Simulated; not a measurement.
Here is the system:

Starting cell, TiPbO₃ (tetragonal-perovskite type, space group P4mm):

```xyz
5
Lattice="3.8426 0.0000 0.0000 0.0000 3.8426 0.0000 0.0000 0.0000 4.4859" Properties=species:S:1:pos:R:3 pbc="T T T"
Ti     1.9213     1.9213     2.1310
Pb     0.0000     0.0000     0.1057
O      1.9213     1.9213     3.8721
O      1.9213     0.0000     1.6692
O      0.0000     1.9213     1.6692
```

In this cell atom 3 (O, nearest neighbour Ti at 1.741 Å; its periodic images, 3.8 Å or more away, move with it) is moved by s along Cartesian [110], unit vector (0.707, 0.707, 0.000); all other atoms and the cell stay fixed.

Computed with r2SCAN (plane waves to 500 eV, PAW, scalar-relativistic). k mesh 7×7×6 (Γ-centred), Fermi-Dirac smearing 0.05 eV. The energy includes the smearing's −TS. Spin-orbit coupling is left out, though Pb is heavy. The PAW data are the program's earlier set. TiPbO3 is run without spin polarisation. TiPbO3 was relaxed with its symmetry unable to fall. The zero of ΔE is the undisplaced structure.

The scan covers s from -0.170 to 0.170 Å in 11 points.

Q: Is this a single well or a double well?

A: A single well with its minimum at or next to zero displacement.

Q: Is the energy the same for equal positive and negative displacements?

A: Even: the same for both signs. With its periodic images moving along, the atom's site symmetry in this cell is 4mm.

Q: What is the force constant k = d²E/ds² of this move at s = 0?

A: 3.53 eV/Å².

(For displaced atoms, the force is minus the slope of the energy, and its curvature is a force constant, which sets phonon frequencies.)
